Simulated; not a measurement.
TiO2 (rutile), relaxed with PBE (plane waves, PAW): a = 4.643 Å, b = 4.643 Å, c = 2.964 Å, α = 90.00°, β = 90.00°, γ = 90.00°.

gap (eV): 1.86
ΔH_f (eV/atom): -3.00
B₀ by P(V) fit (GPa): 199
electron conductivity mass (mₑ): 0.87

Problem. The same phase is relaxed and computed with r²SCAN in the same code. What are the cell and these values now?

Solution. a = b = 4.597 Å, c = 2.954 Å, α = β = γ = 90.00°.

* **gap (eV)**: 2.22
* **ΔH_f (eV/atom)**: -3.28
* **B₀ by P(V) fit (GPa)**: 226
* **electron conductivity mass (mₑ)**: 0.87

All cells were relaxed under the symmetry of their starts (and spin orders); stability against distortions was not tested throughout. Rows with no word on spin ran without spin polarisation.

Potentials: the later of the program's two PAW sets.

The program is a plane-wave DFT code.

Formation energies count from the lowest solids of the elements computed at the same level, not from gases.
